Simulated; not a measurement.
**CrAs2: forces and stress**

System: CrAs2 in a generated model structure, strained or displaced out of its symmetry, 3 atoms, 17.30 Å³ an atom.

Lattice vectors (Å):
```
 2.1506 -0.2478 -3.5594
-2.0529 -0.7682 -3.4597
-0.4521  3.0421 -2.8601
```

| atom | x | y | z (fractional) |
| --- | --- | --- | --- |
| Cr1 | 0.1226 | 0.7701 | 0.3523 |
| As2 | 0.5146 | 0.9225 | 0.5772 |
| As3 | 0.8732 | 0.5100 | 0.1197 |

DFT with all electrons, full-potential LAPW; PBE, scalar-relativistic, point nuclei, basis target 0.25 meV an atom. Sampling: 2×2×2 (shift 0.5, 0.5, 0.5) k-points, Fermi–Dirac smearing of 0.15 eV. Collinear spin, started from 6, 0, 0 μB on the atoms as listed. The k mesh is very coarse, so the numbers hold for this mesh alone. A lower state of the open shells, or another order of moments, may exist. Atoms are numbered as listed.

Problem. Predict forces, stress and pressure. Where do the moments end?

Solution. 
```json
{"atom": "Cr1", "Fx (eV/Å)": "3.370", "Fy (eV/Å)": "-0.831", "Fz (eV/Å)": "-2.384"}
{"atom": "As2", "Fx (eV/Å)": "-4.796", "Fy (eV/Å)": "1.526", "Fz (eV/Å)": "2.119"}
{"atom": "As3", "Fx (eV/Å)": "1.426", "Fy (eV/Å)": "-0.695", "Fz (eV/Å)": "0.265"}
```

Pressure 11.17 GPa; stress xx yy zz yz xz xy (GPa, compression positive): 23.47 8.22 1.81 6.21 -13.67 -5.89.

Absolute spin moment 2.19 μB a cell, net 1.81; in the spheres Cr1 1.65, As2 -0.05, As3 -0.06.

Cost: the PBE single point behind this (3 atoms in its input) took 36 s of wall time on one thread (processor not recorded). Command: `dft run in.yaml --backend cpu --pin off --plain --threads 1 --events-out e.ndjson --runs-dir o`. The host was shared with other jobs. The program was a development build.
